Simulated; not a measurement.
Method: DFT PBE, scalar-relativistic, plane waves, PAW, and for the lanthanide a 4f-in-core norm-conserving potential. All cells share a 690 eV cutoff and Γ-centred k meshes spaced at most about 0.3 Å⁻¹ (about 0.25 or finer for metals, 2π included). No spin polarisation.

Each guess is relaxed in cell and atoms at zero pressure, on a coarse mesh first where it starts far from rest and then on a converged one. The steps can't lower the symmetry of the start, but it can rise. Energies are static (0 K, no zero-point motion).

Two unrelaxed guesses for SmO3:

A.

Space group Im-3m (No. 229). a = 4.879 Å, b = 4.879 Å, c = 4.879 Å, α = 90.00°, β = 90.00°, γ = 90.00°
```tsv
atom	site	symmetry	x	y	z
Sm	2a	m-3m	0.0000	0.0000	0.0000
O	6b	4/mm.m	0.5000	0.0000	0.0000
```

B.

Space group P4/mmm (No. 123). a = 2.991 Å, b = 2.991 Å, c = 7.797 Å, α = 90.00°, β = 90.00°, γ = 90.00°
| atom | site | symmetry | x | y | z |
| --- | --- | --- | --- | --- | --- |
| Sm | 1a | 4/mmm | 0.0000 | 0.0000 | 0.0000 |
| O | 2h | 4mm | 0.5000 | 0.5000 | 0.7642 |
| O | 1b | 4/mmm | 0.0000 | 0.0000 | 0.5000 |

Question: Do they relax into the same structure? If not, which is lower?

Answer: No. B ends lower, by 104 meV/atom. A: Im-3m at 14.5 Å³/atom → Im-3m at 12.9 Å³/atom; B: P4/mmm at 17.4 Å³/atom → P4/mmm at 13.8 Å³/atom. Counting O atoms around Sm (those within 1.25 times the shortest such distance or 1.15 times the sum of covalent radii, 1.27 where that leaves under three; a plus sign parts nearer from farther groups), the end of A has Sm 6 and the end of B has Sm 2+8. The end of B holds O–O pairs (shortest 1.48 Å, as in peroxide); in the end of A the shortest O–O distance is 2.34 Å. End of A. Conventional cell: a = 4.686 Å. Sm is surrounded by 6 O at 2.34 Å; around O lie 2 Sm at 2.34 Å and 4 O at 2.34 Å. End of B. Conventional cell: a = 3.525 Å, c = 4.440 Å. Around Sm lie 2 O at 2.22 Å and 8 O at 2.60 Å; O on a site of symmetry 4mm is surrounded by 1 O at 1.48 Å and 4 Sm at 2.60 Å; O on a site of symmetry 4/mmm is surrounded by 2 Sm at 2.22 Å.

Ends held by symmetry can be saddle points. Neither end is the lowest form computed: that has space group P1 (No. 1) and lies 0.44 eV/atom below the better end. In P4/mmm, Im-3m an odd number of valence electrons (the lanthanide is held trivalent, its 4f shell in the core) allows no gap without spin; another valence of the lanthanide, a larger cell or a magnetic state could open one. Some structure types and database cells were kept out of the candidates from the start, so a known form may be missing.

The lanthanide is trivalent by construction, without f bands, f moments or other valences.
